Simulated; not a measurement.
Zone-centre phonons of TaSnO$_{3}$ at 6 GPa: input and output

Theory: DFT PBEsol, scalar-relativistic, plane waves, PAW.

Launched with:
```bash
dft run input.yaml --threads 1 --pin off --max-ram 3072MiB --backend cpu --events-out ev --progress --plain --runs-dir out
```

Input (bare energies are in eV):
```yaml
crystal:
  lattice:
    - [3.9896287485, 0.0, 0.0]
    - [0.0, 3.9896287485, 0.0]
    - [0.0, 0.0, 3.9896287485]
  atoms:
    - { symbol: Ta, position: [0.5, 0.5, 0.5] }
    - { symbol: Sn, position: [0.0, 0.0, 0.0] }
    - { symbol: O, position: [0.0, 0.5, 0.5] }
    - { symbol: O, position: [0.5, 0.0, 0.5] }
    - { symbol: O, position: [0.5, 0.5, 0.0] }
basis:
  ecutwfc: 420
kpoints:
  mp_grid: { grid: [10, 10, 10] }
hamiltonian:
  xc: pbesol
scf:
  occupations: { method: fermi_dirac, width: 0.15 }
output:
  eigenvalues: true
phonons:
  method: dfpt
  eigenvectors: true
```

The end of the output:
```
--- Phonons (Γ-DFPT): 4 representative perturbations + reference, on 216 of 1000 k-points (Σ response iterations 12) ---
  k mesh reduced under 8 symmetry operations, with k and −k counted as one. Each operation leaves every solved displacement unchanged or reverses it
  ASR residual: 1.900e-3 → 0.000e0 eV/Å²; symmetrization residual: 6.257e-6 eV/Å²
  ASR residual per site (eV/Å²): 1.90e-3 7.43e-6 8.44e-4 8.44e-4 8.44e-4
  Γ frequencies (cm⁻¹): -7.61 -7.61 -7.61 0.00 0.00 0.00 251.95 251.95 251.95 265.39 265.39 265.39 598.62 598.62 598.62
  non-analytic LO–TO correction: not included (Born effective charges unavailable; polar crystals: no LO–TO splitting at Γ)
```

Time: 89 s on 1 thread of Intel(R) Xeon(R) 6975P-C (Granite Rapids) (shared host), peak memory 1.5 GiB.

In a metal, frequencies and elastic constants depend on the k mesh and the smearing, soft modes and shear constants most. Spin polarisation was left out, and a magnetic state may lie lower. Spin–orbit coupling is left out, which can shift energies with elements as heavy as these. Other phases may be more stable at this pressure.

Symmetry holds off the tilts and polar distortions that many cubic perovskites undergo.